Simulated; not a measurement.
CdSe (zinc blende, space group No. 216) under volume change, PBEsol in a plane-wave PAW code, scaled uniformly.

```csv
V (Å³/atom),E − E(relaxed) (meV/atom),P (GPa),gap on the k-mesh (eV)
25.589,44.2,6.13,0.66
26.432,18.5,3.72,0.60
27.276,4.3,1.70,0.54
28.119,0.0,0.00,0.48
28.963,3.9,-1.44,0.42
29.806,14.7,-2.65,0.37
30.650,31.5,-3.67,0.31
```

Task: What does a third-order Birch–Murnaghan fit give for V₀, B₀ and B′?

Result: V₀ = 28.12 Å³/atom, B₀ = 52.1 GPa, B′ = 4.7.

Task: How does the gap respond to pressure near equilibrium?

Result: dE_g/d ln V ≈ -1.9 eV, so dE_g/dP = −(dE_g/d ln V)/B₀ ≈ 37 meV/GPa (for the gap sampled on this mesh).

Space group F-43m (zinc blende). The PBEsol relaxation kept the symmetry of its start. Scalar-relativistic: spin–orbit coupling is off unless named, which matters more the heavier the elements.

Potentials: the later of the program's two PAW sets.
